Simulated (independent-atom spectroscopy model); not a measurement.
# Angle-resolved photoemission from 0.65 nm V on InP

Calculated: angle-resolved photoelectron peak ratio of a uniform film on a substrate, with effective attenuation lengths from TPP-2M inelastic mean free paths (nominal band gaps) corrected for elastic scattering by the single-scattering albedo, Dirac-Hartree-Slater cross sections, magic-angle geometry in the dipole approximation. Angles are from the surface normal. Film V (5.88 g/cm³) on InP (4.81 g/cm³), photon energy 1486.7 eV, peaks V 2p3/2 (film) and In 3d5/2 (substrate).

Attenuation lengths: 1.51 nm for the film peak in the film, 1.60 nm for the substrate peak in the film and 1.98 nm in the substrate.

The ratio is R = R∞·[1 − exp(−d/(L_f cos θ))]/exp(−d/(L_s cos θ)), with L_f and L_s the first two lengths and R∞ = 1.263 the ratio of the bulk signals, which holds the third.

```csv
emission angle (°),film/substrate ratio
0,0.664
10,0.677
20,0.716
30,0.792
40,0.924
45,1.02
50,1.16
55,1.36
```
